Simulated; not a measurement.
NaGa$_{4}$ in space group I4/mmm (No. 139; Na on 2a, Ga on 4d, Ga on 4e) is relaxed with r²SCAN in a plane-wave PAW code. What lattice parameters of the conventional cell result?

a = 4.190 Å, c = 11.142 Å.

Give the free coordinates with the occupied sites.

In one choice of origin and axes:

| atom | site | symmetry | x | y | z |
|---|---|---|---|---|---|
| Na | 2a | 4/mmm | 0.0000 | 0.0000 | 0.0000 |
| Ga | 4d | -4m2 | 0.0000 | 0.5000 | 0.2500 |
| Ga | 4e | 4mm | 0.0000 | 0.0000 | 0.3894 |

The first step of the workflow began from a Materials Project structure, measured or hypothetical; the Crystallography Open Database files this formula in space group No. 139, but the cells were not matched. Its standing as an ambient phase is unchecked. The r²SCAN relaxation kept the symmetry of its start; whether a distortion lowers the energy is not shown. Axis ratios of metals converge slowly with the k-mesh, so a and c are less sure than the volume.

Potentials: the later of the program's two PAW sets.
